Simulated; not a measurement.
**Question.** Each is relaxed and computed with r²SCAN in a plane-wave PAW code. Which is the only metal?
A. GePdS3, C2/m (Pearson symbol mS20)
B. K2TeOF4, Cmcm (Pearson symbol oS32)
C. YSnGe, Cmcm (Y on 4c, Sn on 4c, Ge on 4c)
D. Ca3SnH2, Cmcm (Ca on 4c, Ca on 8g, Sn on 4c, H on 8e)

**Answer.** C, YSnGe, Cmcm (Y on 4c, Sn on 4c, Ge on 4c). YSnGe: metal; Ca3SnH2: gap 0.39 eV (direct); GePdS3: gap 1.49 eV (indirect); K2TeOF4: gap 5.47 eV (indirect). Standing as an ambient phase not checked: YSnGe, Cmcm (Y on 4c, Sn on 4c, Ge on 4c); Ca3SnH2, Cmcm (Ca on 4c, Ca on 8g, Sn on 4c, H on 8e); GePdS3, C2/m (Pearson symbol mS20); K2TeOF4, Cmcm (Pearson symbol oS32). Weakly bound layers, chains or molecules computed without a dispersion correction, so cells and soft constants are ill determined: GePdS3, C2/m (Pearson symbol mS20). All cells were relaxed under the symmetry of their starts (and spin orders); stability against distortions was not tested throughout. Rows with no word on spin ran without spin polarisation. Spin–orbit coupling is left out wherever it is not named.

Potentials: the later of the program's two PAW sets.
